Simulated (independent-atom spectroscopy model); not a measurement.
X-ray reflectivity of La / TaN / Nb / SiC

Calculated: specular X-ray reflectivity by Parratt recursion with Névot-Croce roughness and Henke factors; no beam divergence or background; θ is the grazing angle of incidence, not 2θ. Photon energy 17479.3 eV; layers from the top.

| layer | density (g/cm³) | thickness (nm) | roughness of its top (nm) |
| --- | --- | --- | --- |
| La | 5.76 | 2.16 | 0.25 |
| TaN | 13.51 | 6.56 | 0.64 |
| Nb | 7.32 | 2.03 | 0.59 |
| SiC | 3.21 | substrate | 0.61 |

(θ (°), log₁₀ R): (0.090, -0.03), (0.130, -0.06), (0.170, -0.12), (0.210, -0.29), (0.250, -0.69), (0.290, -1.48), (0.330, -2.92), (0.370, -2.83), (0.410, -2.83), (0.450, -3.24), (0.490, -3.91), (0.530, -4.20), (0.570, -3.83), (0.610, -3.66), (0.650, -3.73), (0.690, -4.09), (0.730, -4.57), (0.770, -4.17), (0.810, -3.88), (0.850, -3.88), (0.890, -4.11), (0.930, -4.56), (0.970, -4.85), (1.010, -4.64), (1.050, -4.56), (1.090, -4.70), (1.130, -5.02), (1.170, -5.34), (1.210, -5.36), (1.250, -5.31), (1.290, -5.37), (1.330, -5.52), (1.370, -5.67), (1.410, -5.75), (1.450, -5.79), (1.490, -5.84), (1.530, -5.89), (1.570, -5.97), (1.610, -6.06), (1.650, -6.15)

The reflectivity stays below one half from 0.25° on. Away from its ends the grid shows 5 minima deeper than 0.02 in log₁₀ R, and log₁₀ R is -6.1 at 1.65°.
